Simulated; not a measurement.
Data:

SrHfO3:
```yaml
crystal:
  lattice:
    - [4.11715, 0.00000, 0.00000]
    - [0.00000, 4.11715, 0.00000]
    - [0.00000, 0.00000, 4.12992]
  atoms:
    - { symbol: Sr, position: [0.50000, 0.50000, 0.51989] }
    - { symbol: Hf, position: [0.00000, 0.00000, 0.99341] }
    - { symbol: O, position: [0.50000, 0.00000, 0.97261] }
    - { symbol: O, position: [0.00000, 0.50000, 0.97261] }
    - { symbol: O, position: [0.00000, 0.00000, 0.48549] }
```

This is the HSE06-relaxed structure.

Task: All from plane-wave PAW HSE06, unless another level is named. Give the Bader charges.

Result: Sr +1.65, Hf +2.72, O -1.46 e.

Space group P4mm. The first step of the workflow began from a Materials Project structure, measured or hypothetical; the Crystallography Open Database copy checked does not list it. COD files the formula under space group No. 62, 63, 221, so this cell is another polymorph or a model. Whether it is the stable phase at ambient conditions was not checked. The cell was relaxed with HSE06 under the symmetry of its start; whether a distortion lowers the energy is not shown. The run is not spin-polarised. Spin–orbit coupling is left out wherever it is not named.

Potentials: the later of the program's two PAW sets.
